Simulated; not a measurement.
AlNi:
```yaml
crystal:
  lattice:
    - [1.32493, -4.63989, 0.00000]
    - [1.32493, 4.63989, 0.00000]
    - [0.00000, 0.00000, 3.96605]
  atoms:
    - { symbol: Al, position: [0.65446, 0.34554, 0.25000] }
    - { symbol: Ni, position: [0.92110, 0.07890, 0.25000] }
    - { symbol: Al, position: [0.34554, 0.65446, 0.75000] }
    - { symbol: Ni, position: [0.07890, 0.92110, 0.75000] }
```

Relaxed with PBEsol. Special points in fractions of this cell's reciprocal vectors: Γ (0.000, 0.000, 0.000); Y (-0.500, 0.500, 0.000); C0 (-0.270, 0.730, 0.000); Σ0 (0.270, 0.270, 0.000); Z (0.000, 0.000, 0.500); A0 (0.270, 0.270, 0.500); E0 (-0.270, 0.730, 0.500); T (-0.500, 0.500, 0.500); S (0.000, 0.500, 0.000); R (0.000, 0.500, 0.500).

Q: List the band energies nearest the Fermi level at these points for the unnamed program at the PBEsol level (PAW).

A: In eV from the Fermi level; about four levels below and three above (degenerate sets whole), none deeper than 8.9 eV; points with the same levels are listed once.

| k | below | above |
|---|---|---|
| Γ | -1.29 -1.09 -1.05 -0.83 | 2.12 5.18 6.05 |
| Y | -1.70 -1.49 -1.21 -1.07 | 0.06 1.67 1.93 |
| C0 | -1.87 -1.56 -1.40 -0.39 | 0.03 3.23 3.36 |
| Z | -1.31 -1.31 -1.04 -1.04 | 2.10 2.10 10.21 10.21 |
| A0 | -0.81 -0.81 -0.20 -0.20 | 0.74 0.74 5.60 5.60 |
| T | -1.13 -1.13 -1.09 -1.09 | 6.95 6.95 8.36 8.36 |
| S | -1.58 -1.58 -1.17 -0.23 | 0.24 1.01 3.37 |
| R | -1.45 -1.45 -0.63 -0.63 | 0.10 0.10 0.59 0.59 |

Space group Cmcm. The start of the workflow was typed in or built on a structure type; neither database checked (COD, Materials Project) lists it. It is not the phase usual at ambient conditions (space group No. 221). Symmetry was held in the PBEsol relaxation; its stability against distortions is not shown here. The workflow began spin-polarised and lost its moments.

Potentials: the earlier of the program's two PAW sets. The files were generated under PBE; for other functionals the program regenerates the frozen cores, and for LDA and PBEsol the local potential too.
